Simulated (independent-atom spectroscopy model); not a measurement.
# X-ray reflectivity of Nb / Pt / AlN / Si

Calculated: specular X-ray reflectivity by Parratt recursion with Névot-Croce roughness and Henke factors; no beam divergence or background; θ is the grazing angle of incidence, not 2θ. Photon energy 8047.8 eV; layers from the top.

```
layer  density (g/cm³)  thickness (nm)  roughness of its top (nm)
   Nb             8.57            11.6                       0.57
   Pt            19.82            2.02                       0.67
  AlN             3.24            7.65                       0.34
   Si             2.33       substrate                       0.68
```

```csv
θ (°),log₁₀ R
0.1,-0.01
0.15,-0.02
0.2,-0.03
0.25,-0.04
0.3,-0.06
0.35,-0.10
0.4,-0.21
0.45,-0.59
0.5,-2.42
0.55,-1.12
0.6,-0.93
0.65,-1.09
0.7,-1.53
0.75,-2.09
0.8,-1.83
0.85,-1.63
0.9,-1.64
0.95,-1.83
1,-2.18
1.05,-2.55
1.1,-2.46
1.15,-2.26
1.2,-2.24
1.25,-2.38
1.3,-2.69
1.35,-3.10
1.4,-3.21
1.45,-3.02
1.5,-2.93
1.55,-3.00
1.6,-3.23
1.65,-3.61
1.7,-3.89
1.75,-3.72
1.8,-3.58
1.85,-3.61
1.9,-3.81
1.95,-4.18
2,-4.50
2.05,-4.34
2.1,-4.15
2.15,-4.12
2.2,-4.24
2.25,-4.49
2.3,-4.72
2.35,-4.67
2.4,-4.53
2.45,-4.49
2.5,-4.56
2.55,-4.73
```

The reflectivity stays below one half from 0.45° on. Away from its ends the grid shows 7 minima deeper than 0.02 in log₁₀ R, and log₁₀ R is -4.7 at 2.55°.
